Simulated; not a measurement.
Task: Each is relaxed and computed with an electronic-structure code at the LDA level (PAW). Which is the only one with a gap?
A. Te2Mo, P6_3/mmc (Mo on 2c, Te on 4f)
B. MoP, P-6m2 (Mo on 1a, P on 1f)
C. SiB2Mo5, I4/mcm (Mo on 16l, Mo on 4c, B on 8h, Si on 4a)
D. Mo3P, I-42m (Mo on 8i, Mo on 8i, Mo on 8g, P on 8f)

Result: A, Te2Mo, P6_3/mmc (Mo on 2c, Te on 4f). Te2Mo: gap 0.64 eV (indirect); Mo3P: metal; MoP: metal; SiB2Mo5: metal. Standing as an ambient phase not checked: Mo3P, I-42m (Mo on 8i, Mo on 8i, Mo on 8g, P on 8f); SiB2Mo5, I4/mcm (Mo on 16l, Mo on 4c, B on 8h, Si on 4a). Weakly bound layers, chains or molecules computed without a dispersion correction, so cells and soft constants are ill determined: Te2Mo, P6_3/mmc (Mo on 2c, Te on 4f). All cells were relaxed under the symmetry of their starts (and spin orders); stability against distortions was not tested throughout. Rows with no word on spin ran without spin polarisation. Scalar-relativistic: spin–orbit coupling is off unless named, which matters more the heavier the elements.

Potentials: the later of the program's two PAW sets.
